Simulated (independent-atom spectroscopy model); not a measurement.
# X-ray reflectivity of ZnSe / GaAs / SnO₂ / In₂O₃ / InP

Model calculation of the specular X-ray reflectivity by Parratt recursion with Névot-Croce roughness and Henke factors; no beam divergence or background; θ is the grazing angle of incidence, not 2θ. Photon energy 10000 eV; layers from the top.

| layer | density (g/cm³) | thickness (nm) | roughness of its top (nm) |
| --- | --- | --- | --- |
| ZnSe | 4.91 | 11.8 | 0.84 |
| GaAs | 4.55 | 12.5 | 0.22 |
| SnO₂ | 6.67 | 4.19 | 0.26 |
| In₂O₃ | 6.7 | 49.8 | 0.11 |
| InP | 4.81 | substrate | 0.92 |

(θ (°), log₁₀ R): (0.060, -0.02), (0.070, -0.02), (0.080, -0.02), (0.090, -0.03), (0.100, -0.03), (0.110, -0.04), (0.120, -0.04), (0.130, -0.04), (0.140, -0.05), (0.150, -0.05), (0.160, -0.06), (0.170, -0.07), (0.180, -0.08), (0.190, -0.09), (0.200, -0.10), (0.210, -0.12), (0.220, -0.16), (0.230, -0.22), (0.240, -0.38), (0.250, -1.32), (0.260, -0.52), (0.270, -0.27), (0.280, -0.34), (0.290, -0.62), (0.300, -1.01), (0.310, -1.77), (0.320, -2.54), (0.330, -1.96), (0.340, -1.57), (0.350, -1.63), (0.360, -1.39), (0.370, -1.37), (0.380, -1.63), (0.390, -1.76), (0.400, -1.78), (0.410, -2.15), (0.420, -3.32), (0.430, -2.93), (0.440, -3.06), (0.450, -2.77), (0.460, -2.18), (0.470, -2.03), (0.480, -2.15), (0.490, -2.21), (0.500, -2.08), (0.510, -2.08), (0.520, -2.33), (0.530, -2.72), (0.540, -2.80), (0.550, -2.88), (0.560, -3.53), (0.570, -3.91), (0.580, -3.03), (0.590, -2.91), (0.600, -3.02), (0.610, -2.88), (0.620, -2.65), (0.630, -2.62), (0.640, -2.81), (0.650, -3.10)

The reflectivity stays below one half from 0.28° on. Away from its ends the grid shows 8 minima deeper than 0.02 in log₁₀ R, and log₁₀ R is -3.1 at 0.65°.
